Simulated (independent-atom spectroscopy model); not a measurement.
# X-ray reflectivity of ZrO₂ / SiC

Model calculation of the specular X-ray reflectivity by Parratt recursion with Névot-Croce roughness and Henke factors; no beam divergence or background; θ is the grazing angle of incidence, not 2θ. Photon energy 8047.8 eV; layers from the top.

```csv
layer,density (g/cm³),thickness (nm),roughness of its top (nm)
ZrO₂,4.93,7.28,0.56
SiC,3.21,substrate,0.87
```

(θ (°), log₁₀ R): (0.100, -0.01), (0.150, -0.02), (0.200, -0.03), (0.250, -0.06), (0.300, -0.52), (0.350, -0.83), (0.400, -1.13), (0.450, -1.43), (0.500, -1.75), (0.550, -2.09), (0.600, -2.43), (0.650, -2.72), (0.700, -2.90), (0.750, -2.97), (0.800, -2.99), (0.850, -3.03), (0.900, -3.10), (0.950, -3.20), (1.000, -3.33), (1.050, -3.50), (1.100, -3.68), (1.150, -3.87), (1.200, -4.04), (1.250, -4.17), (1.300, -4.25), (1.350, -4.30), (1.400, -4.35), (1.450, -4.40), (1.500, -4.47), (1.550, -4.57), (1.600, -4.68), (1.650, -4.81), (1.700, -4.94), (1.750, -5.08), (1.800, -5.20), (1.850, -5.30), (1.900, -5.39), (1.950, -5.46), (2.000, -5.54), (2.050, -5.62), (2.100, -5.71), (2.150, -5.81), (2.200, -5.91), (2.250, -6.03), (2.300, -6.14), (2.350, -6.25), (2.400, -6.36), (2.450, -6.46), (2.500, -6.56), (2.550, -6.66)

The reflectivity stays below one half from 0.3° on. Away from its ends the grid shows no minima deeper than 0.02 in log₁₀ R, and log₁₀ R is -6.7 at 2.55°.
